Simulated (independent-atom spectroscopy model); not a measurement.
PmSe₂: calculated X-ray and electron spectroscopy data

Density 6.851 g/cm³ (from a DFT-relaxed cell); formula mass 305 g/mol; mass fractions Pm 48.2 %, Se 51.8 %.

**Photoelectron survey.** Peak areas are calculated for a homogeneous solid (computed cross sections, dipole angular factors, TPP-2M paths, tabulated binding energies of the elements, no chemical shifts). The TPP-2M gap parameter is set to 0, which shortens the paths if the solid is an insulator. Listed are full shells bound by more than 14 eV, with kinetic energy above 150 eV and area above 1 % of the strongest (a doublet is listed only if both partners pass the cuts on binding and kinetic energy, and then whole if its stronger partner passes 1 %); Auger lines and the 2s levels of N, O and F are left out, and shallow levels are bands in real solids.

Conditions: photon energy 1486.7 eV, 45° between source and analyser.

| binding energy (eV) | assignment | relative intensity |
| --- | --- | --- |
| 22.0 | Pm 5p | 4.0 |
| 38.0 | Pm 5s | 1.3 |
| 54.6 | Se 3d5/2 | 16.1 |
| 55.5 | Se 3d3/2 | 11.0 |
| 120.0 | Pm 4d | 47.5 |
| 160.7 | Se 3p3/2 | 31.2 |
| 166.5 | Se 3p1/2 | 16.2 |
| 229.6 | Se 3s | 13.5 |
| 242.0 | Pm 4p | 25.0 |
| 331.0 | Pm 4s | 6.2 |
| 1027.0 | Pm 3d5/2 | 100.0 |
| 1052.0 | Pm 3d3/2 | 67.3 |

**X-ray optical constants.** Calculated from Henke scattering factors for independent atoms, n = 1 − δ + iβ; rough below about 100 eV and near edges. The attenuation length counts photoabsorption alone, and no critical angle is given where β exceeds 0.3 δ.

| hν (eV) | δ | β | attenuation length (μm) | critical angle (°) |
| --- | --- | --- | --- | --- |
| 61.2 | 5.003e-02 | 2.315e-02 | 0.0696 | – |
| 414 | 4.080e-03 | 1.919e-03 | 0.124 | – |
| 524.9 | 2.699e-03 | 1.012e-03 | 0.186 | – |
| 848 | 1.030e-03 | 2.486e-04 | 0.468 | 2.60 |
| 1160 | 5.265e-04 | 2.506e-04 | 0.339 | – |
| 1740 | 3.219e-04 | 1.678e-04 | 0.338 | – |
| 9251.7 | 1.364e-05 | 1.238e-06 | 8.61 | 0.299 |
| 17479.3 | 3.931e-06 | 2.411e-07 | 23.4 | 0.161 |
| 22162.9 | 2.452e-06 | 9.969e-08 | 44.7 | 0.127 |

The total electron density is 1.75 per Å³.
